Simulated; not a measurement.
Input file for the program:

Input:
```yaml
crystal:
  lattice:
    - [3.9365458941, 0.0, 0.0]
    - [0.0, 3.9365458941, 0.0]
    - [0.0, 0.0, 3.9365458941]
  atoms:
    - { symbol: Sr, position: [0.0, 0.0, 0.0] }
    - { symbol: Ti, position: [0.5, 0.5, 0.5] }
    - { symbol: O, position: [0.5, 0.0, 0.5] }
    - { symbol: O, position: [0.0, 0.5, 0.5] }
    - { symbol: O, position: [0.5, 0.5, 0.0] }
kpoints:
  mp_grid: { grid: [7, 7, 7] }
basis: { xc_grid: 2 }
hamiltonian:
  xc: pbe
  pseudopotentials: { paw: { folder: ./paw }, kind: paw }
scf:
  occupations: { method: gaussian, width: 0.01 }
relax:
  f_tol: 0.01
  max_steps: 60
  cell: { stress_tol: 0.015 }
output: { eigenvalues: true }
```

Output (shortened):

```
Pseudopotential: Sr, paw, valence charge 10
Pseudopotential: Ti, paw, valence charge 12
Pseudopotential: O, paw, valence charge 6
Functional definition: PBE
Crystal: 5 atoms, lattice volume = 61.002 Å³
Basis set: ecut = 420 eV, 1213 PW (Γ), exchange–correlation on 54×54×54 points (8 copies of the dense FFT grid, shifted against one another)
Bands: 25, of which v1, the nominal top of the filled ones, is band 20 counted from 1 (19 counted from 0)
Symmetry: 48 space group operations
Space group: Pm-3m (ITA 221), of the structure as read, at distance tolerance 3.9e-5 Å
k-points: 20 of 343
SCF iter   1: F=—  HF=-7754.663216 eV  |F-HF|=—  |Δ(HF+E_count)|=         —  Δρ=4.93e-2  dr2=1.42e0  ethr=3.10e-3  ⟨swp⟩=7.3  Hψ=2527  notcnv=0
preconditioner: auto → Resta (q_TF=auto, 2.543 Å⁻¹)
SCF iter   2: F=—  HF=-7754.550541 eV  |F-HF|=—  |Δ(HF+E_count)|=   1.13e-1  Δρ=2.83e-2  dr2=5.45e-1  ethr=3.10e-3  ⟨swp⟩=2.1  Hψ=742  notcnv=0  defer=20
SCF iter   3: F=—  HF=-7754.511636 eV  |F-HF|=—  |Δ(HF+E_count)|=   3.89e-2  Δρ=6.63e-3  dr2=1.35e-2  ethr=1.36e-3  ⟨swp⟩=2.4  Hψ=980  notcnv=0  defer=20
SCF iter   4: F=—  HF=-7754.516557 eV  |F-HF|=—  |Δ(HF+E_count)|=   4.92e-3  Δρ=2.48e-3  dr2=2.47e-3  ethr=3.37e-5  ⟨swp⟩=2.3  Hψ=868  notcnv=0  defer=20
SCF iter   5: F=—  HF=-7754.517738 eV  |F-HF|=—  |Δ(HF+E_count)|=   1.18e-3  Δρ=6.71e-4  dr2=2.33e-4  ethr=6.17e-6  ⟨swp⟩=2.5  Hψ=829  notcnv=0  defer=20
SCF iter   6: F=—  HF=-7754.517947 eV  |F-HF|=—  |Δ(HF+E_count)|=   2.08e-4  Δρ=1.16e-4  dr2=8.18e-6  ethr=5.82e-7  ⟨swp⟩=2.0  Hψ=764  notcnv=0  defer=20
SCF iter   7: F=—  HF=-7754.517337 eV  |F-HF|=—  |Δ(HF+E_count)|=   6.10e-4  Δρ=4.25e-5  dr2=9.22e-7  ethr=2.04e-8  ⟨swp⟩=2.0  Hψ=960  notcnv=0  defer=20
SCF iter   8: F=-7754.517337 eV  HF=-7754.517337 eV  |F-HF|=1.73e-9  |Δ(HF+E_count)|=   2.68e-7  Δρ=5.08e-6  dr2=1.10e-8  ethr=2.50e-10  ⟨swp⟩=9.8  Hψ=2689  notcnv=0
SCF 1 converged in 8 iterations: F = -7754.517337 eV  dr2 = 1.10e-8
relax step   1: F+E_penalty+E_count = -7754.51733698 eV  Δ(F+E_penalty+E_count) = +0.000e0 eV  max|allowed force component| = 0.0 eV/Å  Δτ_max = 0.0000 Å  P = +0.002 GPa  Ω = 61.002 Å³  (8 SCF iters, dr2 threshold 1.00e-7 eV, accepted)
Crystal: 5 atoms, lattice volume = 61.002 Å³
iter 1 solved again at ethr=1.45e-6 eV; its pass at ethr=3.10e-3 eV (dr2=5.81e-4 eV) is discarded
SCF iter   1: F=—  HF=-7754.517957 eV  |F-HF|=—  |Δ(HF+E_count)|=         —  Δρ=3.19e-5  dr2=3.03e-7  ethr=1.45e-6  ⟨swp⟩=3.8  Hψ=4044  notcnv=0
preconditioner: auto → Resta (q_TF=auto, 2.543 Å⁻¹)
SCF iter   2: F=—  HF=-7754.517337 eV  |F-HF|=—  |Δ(HF+E_count)|=   6.20e-4  Δρ=1.29e-5  dr2=6.17e-8  ethr=7.59e-10  ⟨swp⟩=3.1  Hψ=1174  notcnv=0
SCF iter   3: F=—  HF=-7754.517337 eV  |F-HF|=—  |Δ(HF+E_count)|=   2.98e-9  Δρ=8.67e-6  dr2=3.03e-8  ethr=1.54e-10  ⟨swp⟩=1.0  Hψ=500  notcnv=0
SCF iter   4: F=—  HF=-7754.517337 eV  |F-HF|=—  |Δ(HF+E_count)|=   1.59e-9  Δρ=1.50e-6  dr2=1.71e-9  ethr=7.58e-11  ⟨swp⟩=1.2  Hψ=505  notcnv=0
SCF iter   5: F=—  HF=-7754.517337 eV  |F-HF|=—  |Δ(HF+E_count)|=  2.55e-11  Δρ=4.74e-7  dr2=7.63e-11  ethr=4.29e-12  ⟨swp⟩=2.6  Hψ=861  notcnv=0
SCF iter   6: F=—  HF=-7754.517337 eV  |F-HF|=—  |Δ(HF+E_count)|=  8.19e-12  Δρ=3.98e-7  dr2=4.93e-11  ethr=1.00e-12  ⟨swp⟩=1.0  Hψ=500  notcnv=0
SCF iter   7: F=—  HF=-7754.517337 eV  |F-HF|=—  |Δ(HF+E_count)|=  3.64e-12  Δρ=2.47e-7  dr2=2.09e-11  ethr=1.00e-12  ⟨swp⟩=1.0  Hψ=500  notcnv=0
SCF iter   8: F=—  HF=-7754.517337 eV  |F-HF|=—  |Δ(HF+E_count)|=  4.55e-12  Δρ=1.41e-7  dr2=7.15e-12  ethr=1.00e-12  ⟨swp⟩=1.0  Hψ=500  notcnv=0
SCF iter  10: F=-7754.517337 eV  HF=-7754.517337 eV  |F-HF|=9.09e-13  |Δ(HF+E_count)|=  9.09e-13  Δρ=7.09e-9  dr2=1.83e-14  ethr=1.00e-12  ⟨swp⟩=5.0  Hψ=1877  notcnv=0
SCF 2 converged in 10 iterations: F = -7754.517337 eV  dr2 = 1.83e-14
relax step   2: F+E_penalty+E_count = -7754.51733698 eV  Δ(F+E_penalty+E_count) = -4.896e-9 eV  max|allowed force component| = 0.0 eV/Å  Δτ_max = 0.0000 Å  P = +0.002 GPa  Ω = 61.002 Å³  stress off target by 1.92e-3 GPa  SCF on the basis re-selected at this …
basis re-selected at this cell: Δ(F+E_penalty+E_count) = -4.896e-9 eV, ΔP = +0.000 GPa vs the last step
the relaxation is at rest under the 48 symmetry operations that the run kept from its start: a minimum is not shown …
SCF converged after 10 iterations
Free energy (F): -7754.517337 eV
Harris-Foulkes:  -7754.517337 eV  (|F-HF|=9.09e-13)
Internal energy: -7754.517337 eV  (E = F + TS)
E sigma→0 (E₀):  -7754.517337 eV
Fermi energy:    10.520774 eV
--- Per-component energies (eV) ---
  E_band       = -219.391514
  E_kinetic    = 1019.536433
  E_local      = -2486.179656  (includes V_loc(G=0)·N_el)
  E_nonlocal   = 446.597262
  E_hartree    = 860.960477
  E_xc         = -509.806529
  E_vxc        = -579.874836  (∫ρ·V_xc dr)
  E_paw        = -4217.495028  (= ΣΔE_a)
  E_vpaw       = -341.393885  (= ΣTr[D̂ρ^β])
  E_aug_tail   = 0.002211  (compensation charges beyond the density's cutoff)
  E_ewald      = -2868.132509
  E_smearing   =  0.000000  (= −TS)
  E_closure    = 0.000000  (closes the sum)
  Σ components = -7754.517337   (vs F -7754.517337, Δ=0.00e0)
  [band-id]    e_kinetic+e_local+e_nonlocal+2·e_hartree+e_vxc+e_vpaw+e_augmentation_tail = -219.391516   (vs E_band -219.391514, Δ=-1.63e-6)
--- Forces (eV/Å), atoms counted from 1 ---
  atom   1  Sr     0.00000000     0.00000000     0.00000000
  atom   2  Ti     0.00000000     0.00000000     0.00000000
  atom   3  O      0.00000000     0.00000000     0.00000000
  atom   4  O      0.00000000     0.00000000     0.00000000
  atom   5  O      0.00000000     0.00000000     0.00000000
  max |Σ_I F_I| component: 0.0 eV/Å
--- Stress (GPa, compression-positive) ---
        0.001923       0.000000       0.000000
        0.000000       0.001923       0.000000
        0.000000       0.000000       0.001923
  P = ⅓ Tr σ = 0.0019 GPa (0.019 kbar)
--- Band table (eV; the first three rows and the last of 20) ---
  k-point 0: bands = ["-46.8567", "-23.1593", "-23.1104", "-23.1104", "-23.1104", "-7.6937", "-6.7368", "-6.7368", "-5.1460", "-5.1460", "-5.1460", "6.8370", "6.8370", "6.8370", "8.5014", "8.5014", "8.5014", "9.2765", "9.2765", "9.2765", "11.4744", "11.4744", …
  k-point 1: bands = ["-46.8566", "-23.1864", "-23.1099", "-23.1099", "-23.0909", "-7.7018", "-6.7416", "-6.7300", "-5.1379", "-5.1379", "-5.0197", "6.5822", "6.8278", "6.8278", "8.2518", "8.2518", "8.3360", "8.7002", "9.1602", "9.1602", "11.5025", "11.8977", …
  k-point 2: bands = ["-46.8562", "-23.2275", "-23.1087", "-23.1087", "-23.0667", "-7.7824", "-6.7146", "-6.6348", "-5.1197", "-5.1197", "-4.7800", "5.9814", "6.8181", "6.8181", "7.7592", "7.7592", "7.7914", "8.0033", "9.0092", "9.0092", "11.5672", "12.6802", …
  k-point 19: bands = ["-46.8544", "-23.1647", "-23.1633", "-23.1633", "-23.1062", "-6.6004", "-6.4611", "-6.4611", "-5.3335", "-5.3335", "-5.2243", "5.1881", "5.6394", "5.6394", "5.9241", "6.0282", "6.0282", "9.4833", "9.4833", "9.5671", "13.8548", …
--- Relaxed structure (1 steps of the walk, 1 accepted, 1 SCFs on fresh bases) ---
  F+E_penalty+E_count = -7754.51733698 eV   max|allowed force component| = 0.0 eV/Å   (the final SCF, on the basis selected at the relaxed cell)
  cell:  # Å, volume = 61.0023 Å³
    - [3.9365458941, 0.0, 0.0]
    - [0.0, 3.9365458941, 0.0]
    - [0.0, 0.0, 3.9365458941]
  atoms:
    - { symbol: Sr, position: [0.0, 0.0, 0.0] }
    - { symbol: Ti, position: [0.5000000000000001, 0.5000000000000001, 0.5000000000000001] }
    - { symbol: O, position: [0.5000000000000001, 0.0, 0.5000000000000001] }
    - { symbol: O, position: [0.0, 0.5000000000000001, 0.5000000000000001] }
    - { symbol: O, position: [0.5000000000000001, 0.5000000000000001, 0.0] }
```

Cost: very roughly 3 core-seconds on shared cores.

The PBE relaxation kept the symmetry of its start. No spin polarisation was allowed. Scalar-relativistic: spin–orbit coupling is off unless named, which matters more the heavier the elements.

Potentials: the earlier of the program's two PAW sets.

The program is a plane-wave DFT code.
